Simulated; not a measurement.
ZrO₂ in space group P4_2/nmc (No. 137; Zr on 2a, O on 4d) at seven volumes, HSE06 in a plane-wave PAW code, shape and atoms relaxed at each. One row is withheld.

```
V (Å³/atom)  P (GPa)  gap on the k-mesh (eV)
-----------  -------  ----------------------
10.156         22.39                    5.63
10.491         13.43                    5.71
10.825             ?                       ?
11.160          0.00                    5.74
11.495         -4.84                    5.72
11.830         -8.66                    5.72
12.165        -11.58                    5.71
```

Task: Fit the shown pressures and predict the withheld one.

Result: P = (3/2)B₀(x^(7/2) − x^(5/2))[1 + (3/4)(B′ − 4)(x − 1)] with x = (V₀/V)^(2/3). Least squares on the six rows gives V₀ = 11.160 Å³/atom, B₀ = 177 GPa, B′ = 6.28. At V = 10.825, x = 1.0205 and P = 5.93 GPa. The run itself gave 6.04 GPa.

Task: Do the same for the gap.

Result: A parabola in y = ln(V/V₀) gives E_g = 5.74 + (0.3)y + (-8)y² eV; at y = -0.0305 that is 5.72 eV. The run gave 5.74 eV.

This is a known high-temperature phase of the composition, computed here at zero temperature. Symmetry was held in the HSE06 relaxation; its stability against distortions is not shown here. No spin polarisation was allowed. Spin–orbit coupling is left out wherever it is not named.

Potentials: the later of the program's two PAW sets.
